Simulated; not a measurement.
Formation energies at 0 K from plane-wave PAW r²SCAN, against the elements in the same set-up, with no fitted corrections:

```
phase                                       ΔH_f (eV/atom)
------------------------------------------  --------------
SiNi2, Pnma (Ni on 4c, Ni on 4c, Si on 4c)          -0.530
SiNi, Pnma (Ni on 4c, Si on 4c)                     -0.477
SiNi3, Cu3Au type                                   -0.437
```

Q: Is Si2Ni, fluorite or antifluorite type stable against these phases and the elements? Estimate its formation energy too.

A: Its ΔH_f is -0.351 eV/atom. The lowest competing mixture is 0.67 SiNi + 0.33 Si (fractions of atoms) at -0.318 eV/atom, so it lies 33 meV/atom below it and is stable within this set. The full set behind this holds at least three quarters of the ordered compounds of these elements in the selection from the Crystallography Open Database that was checked; others could change the result.

Began spin-polarised and lost the moments: Si2Ni, fluorite or antifluorite type; SiNi2, Pnma (Ni on 4c, Ni on 4c, Si on 4c); SiNi, Pnma (Ni on 4c, Si on 4c). All cells were relaxed under the symmetry of their starts (and spin orders); stability against distortions was not tested throughout. Rows with no word on spin ran without spin polarisation.

Potentials: the later of the program's two PAW sets.

Formation energies count from the lowest solids of the elements computed at the same level, not from gases.
